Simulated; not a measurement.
An input:

Input:
```yaml
crystal:
  lattice:
    - [7.1460257942, 0.0, 0.0]
    - [0.0, 4.7972727441, 0.0]
    - [0.0, 0.0, 8.8114981554]
  atoms:
    - { symbol: Y, position: [0.3573316069, 0.75, 0.91738348] }
    - { symbol: Y, position: [0.6426683931, 0.25, 0.08261652] }
    - { symbol: Y, position: [0.1426683931, 0.25, 0.41738348] }
    - { symbol: Y, position: [0.8573316069, 0.75, 0.58261652] }
    - { symbol: Y, position: [0.4918726234, 0.75, 0.3340867289] }
    - { symbol: Y, position: [0.5081273766, 0.25, 0.6659132711] }
    - { symbol: Y, position: [0.0081273766, 0.25, 0.8340867289] }
    - { symbol: Y, position: [0.9918726234, 0.75, 0.1659132711] }
    - { symbol: Pt, position: [0.7589846463, 0.75, 0.9084391014] }
    - { symbol: Pt, position: [0.2410153537, 0.25, 0.0915608986] }
    - { symbol: Pt, position: [0.7410153537, 0.25, 0.4084391014] }
    - { symbol: Pt, position: [0.2589846463, 0.75, 0.5915608986] }
kpoints:
  mp_grid: { grid: [6, 9, 5] }
  band_path:
    path:
      - [[0.0, 0.0, 0.0], [0.5, 0.0, 0.0], [0.5, 0.5, 0.0], [0.0, 0.5, 0.0], [0.0, 0.0, 0.0], [0.0, 0.0, 0.5], [0.5, 0.0, 0.5], [0.5, 0.5, 0.5], [0.0, 0.5, 0.5], [0.0, 0.0, 0.5]]  # Γ-X-S-Y-Γ-Z-U-R-T-Z
      - [[0.5, 0.0, 0.0], [0.5, 0.0, 0.5]]  # X-U
      - [[0.0, 0.5, 0.0], [0.0, 0.5, 0.5]]  # Y-T
      - [[0.5, 0.5, 0.0], [0.5, 0.5, 0.5]]  # S-R
    npoints: 9
hamiltonian:
  xc: r2scan
  pseudopotentials: { kind: paw }
scf:
  n_extra_bands: 24
  convergence: { dr2_threshold: 0.0000000001 }
  occupations: { method: gaussian, width: 0.1 }
checkpoint: { write: metal.run }
output:
  forces: true
  stress: true
  eigenvalues: true
  cutoff_correction: 700 eV
  dos:
    e_range: [-15.0, 12.0]
    de: 0.05
    nscf_kmesh: { grid: [9, 13, 7] }
    projected: { site_lists: { cell: [Pt, Y] } }
```

### Question
How many symmetry operations and irreducible k-points will the run report?

### Answer
8 operations, 60 of 270 k-points.

### Question
With a cutoff of 500 eV, how many plane waves at Γ?

### Answer
7691.

It took very roughly 9 core-minutes on shared server cores.

Space group Pnma. The first step of the workflow began from a Materials Project structure, measured or hypothetical; the Crystallography Open Database copy checked does not list it. Its standing as an ambient phase is unchecked. The cell was relaxed with r²SCAN under the symmetry of its start; whether a distortion lowers the energy is not shown. No spin polarisation was allowed. Scalar-relativistic: spin–orbit coupling is off unless named, which matters more the heavier the elements.

Potentials: the later of the program's two PAW sets.

The program is a plane-wave DFT code.
